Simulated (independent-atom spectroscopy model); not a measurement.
Simulated ion backscattering from a thin film (Rutherford cross sections with L'Ecuyer screening, mean atomic weights, no energy loss or resonances); ideal resolution, and atoms about as light as the ion give no peak. Conditions: 3 MeV ⁷Li ions, scattering angle 150°.

Question: Every element of the compound shows at least one peak. Which elements are present, and in what ratio?

| energy (keV) | relative intensity |
| --- | --- |
| 923 | 1.4 |
| 1524 | 9.4 |
| 2160 | 100.0 |
| 2233 | 20.7 |

In this model the signal per atom, relative to the largest, is 0.0681 for the peak at 923, 0.228 for the peak at 1524, 0.804 for the peak at 2160, 1.00 for the peak at 2233.

Answer: K₂NaYBr₆. Assignments: 923 Na, 1524 K, 2160 Br, 2233 Y. Intensity over signal per atom gives Na 1.4/0.0681 ≈ 21, K 9.4/0.228 ≈ 41, Br 100.0/0.804 ≈ 120, Y 20.7/1.00 ≈ 21, in the ratio 1 : 2 : 6 : 1.
